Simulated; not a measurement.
A run. Input:

Input:
```yaml
crystal:
  lattice:
    - [0.0, 2.6785808752, 2.6785808752]
    - [2.6785808752, 0.0, 2.6785808752]
    - [2.6785808752, 2.6785808752, 0.0]
  atoms:
    - { symbol: Cu, position: [0.5, 0.5, 0.5] }
    - { symbol: Cl, position: [0.25, 0.25, 0.25] }
kpoints:
  mp_grid: { grid: [9, 9, 9] }
hamiltonian:
  xc: r2scan
  pseudopotentials: { kind: paw }
scf:
  occupations: { method: fixed }
checkpoint: { read: static.run }
output: { bader: true, populations: true }
```

Output (shortened):

```
Pseudopotential: Cu, paw, valence charge 19
Pseudopotential: Cl, paw, valence charge 7
Functional definition: r2SCAN
Crystal: 2 atoms, lattice volume = 38.437 Å³
Basis set: ecut = 500 eV, 941 PW (Γ), exchange–correlation on 120×120×120 points (64 copies of the dense FFT grid, shifted against one another)
Bands: 17, of which v1, the nominal top of the filled ones, is band 13 counted from 1 (12 counted from 0)
Symmetry: 24 space group operations
Space group: F-43m (ITA 216), of the structure as read, at distance tolerance 3.4e-5 Å
k-points: 35 of 729 (time reversal used)
Stability of the state it starts from, as read at its close in the unpolarized treatment …
iter 1 solved again at ethr=2.36e-7 eV; its pass at ethr=3.10e-3 eV (dr2=6.14e-5 eV) is discarded
SCF iter   1: F=—  HF=-7715.863388 eV  |F-HF|=—  |Δ(HF+E_count)|=         —  Δρ=7.33e-7  dr2=6.87e-11  dr2_τ=3.11e-11  ethr=2.36e-7  ⟨swp⟩=3.0  Hψ=4210  notcnv=0  defer=70
preconditioner: auto → none
SCF iter   2: F=-7715.863387 eV  HF=-7715.863387 eV  |F-HF|=0.00e0  |Δ(HF+E_count)|=   7.54e-8  Δρ=4.52e-7  dr2=3.66e-11  dr2_τ=2.10e-11  ethr=1.00e-12  ⟨swp⟩=7.9  Hψ=3036  notcnv=0
SCF 1 converged in 2 iterations: F = -7715.863387 eV  dr2 = 3.66e-11
SCF converged after 2 iterations
Free energy (F): -7715.863387 eV
Harris-Foulkes:  -7715.863387 eV  (|F-HF|=0.00e0)
Internal energy: -7715.863387 eV  (E = F + TS)
E sigma→0 (E₀):  -7715.863387 eV
Fermi energy:    7.589882 eV
--- Per-component energies (eV) ---
  E_band       = -539.196635
  E_kinetic    = 461.782471
  E_local      = -5834.634688  (includes V_loc(G=0)·N_el)
  E_nonlocal   = 443.510199
  E_hartree    = 2573.822029
  E_xc         = -185.057958
  E_vxc        = -254.526811  (∫ρ·V_xc dr)
  E_paw        = -2361.789582  (= ΣΔE_a)
  E_vpaw       = -518.168489  (= ΣTr[D̂ρ^β])
  E_aug_tail   = 0.000193  (compensation charges beyond the density's cutoff)
  E_vtau       = 15.196404  (kinetic-family band-sum trace: ∫τ·v_τ [+ j·A + Jᵃ·Aᵃ] dr)
  E_ewald      = -2813.058535
  E_core_change = -0.437515  (= ΣΔE_core)
  E_smearing   =  0.000000  (= −TS)
  E_closure    = 0.000000  (closes the sum)
  Σ components = -7715.863387   (vs F -7715.863387, Δ=0.00e0)
  [band-id]    e_kinetic+e_local+e_nonlocal+2·e_hartree+e_vxc+e_vpaw+e_augmentation_tail+e_vtau = -539.196664   (vs E_band -539.196635, Δ=-2.87e-5)
--- Band table (eV; the first three rows and the last of 35) ---
  k-point 0: bands = ["-107.2961", "-63.1828", "-63.1828", "-63.1828", "-10.4011", "2.2799", "2.2799", "2.2799", "6.0138", "6.0138", "7.5899", "7.5899", "7.5899", "8.5605", "14.6894", "14.6894", "14.6894"]
  k-point 1: bands = ["-107.2961", "-63.1829", "-63.1828", "-63.1828", "-10.3481", "2.0347", "2.2838", "2.2838", "6.0059", "6.0059", "7.2867", "7.5276", "7.5276", "9.1006", "14.3994", "14.8627", "14.8627"]
  k-point 2: bands = ["-107.2961", "-63.1831", "-63.1829", "-63.1829", "-10.2096", "1.4763", "2.2921", "2.2921", "6.0018", "6.0018", "6.8259", "7.3658", "7.3658", "10.0455", "14.0381", "15.1658", "15.1658"]
  k-point 34: bands = ["-107.2961", "-63.1833", "-63.1832", "-63.1831", "-9.7669", "1.0795", "1.4745", "2.0970", "5.8180", "5.9320", "6.2186", "6.4197", "6.7641", "12.8496", "13.3251", "15.0494", "16.4086"]
--- Löwdin populations: 2 sites ---
  site symbol       q [e]
     0     Cu     18.3812
     1     Cl      7.4647
  spilling = 0.005930 (of n_electrons = 26.000000)
--- Bader charges: 2 sites ---
  site symbol  charge [e]  shift [e]
     0     Cu      0.6454     0.0011
     1     Cl     -0.6454     0.0011
  shift: an alarm, by how much a part of what the PAW files miss would move the charge. Where it is large, compare
  with a run on PAW files of another source; a small one proves nothing
  estimated error of the sums over rays = 2.6e-4 e
```

Cost: roughly 26 core-seconds on shared cores.

Symmetry was held in the r²SCAN relaxation; phonons on a q-mesh show no instability. The run is not spin-polarised.

Potentials: the later of the program's two PAW sets.

The program is a plane-wave DFT code.
